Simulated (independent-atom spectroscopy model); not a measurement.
**Angle-resolved photoemission from 0.73 nm LiF on Si**

Simulated: angle-resolved photoelectron peak ratio of a uniform film on a substrate, with effective attenuation lengths from TPP-2M inelastic mean free paths (nominal band gaps) corrected for elastic scattering by the single-scattering albedo, Dirac-Hartree-Slater cross sections, magic-angle geometry in the dipole approximation. Angles are from the surface normal. Film LiF (2.57 g/cm³) on Si (2.33 g/cm³), photon energy 1486.7 eV, peaks F 1s (film) and Si 2s (substrate).

Attenuation lengths: 2.97 nm for the film peak in the film, 4.59 nm for the substrate peak in the film and 2.75 nm in the substrate.

The ratio is R = R∞·[1 − exp(−d/(L_f cos θ))]/exp(−d/(L_s cos θ)), with L_f and L_s the first two lengths and R∞ = 5.969 the ratio of the bulk signals, which holds the third.

```
emission angle (°)  film/substrate ratio
                 0                  1.53
                10                  1.55
                20                  1.63
                30                  1.77
                40                  2.02
                45                  2.20
                50                  2.43
                55                  2.75
```
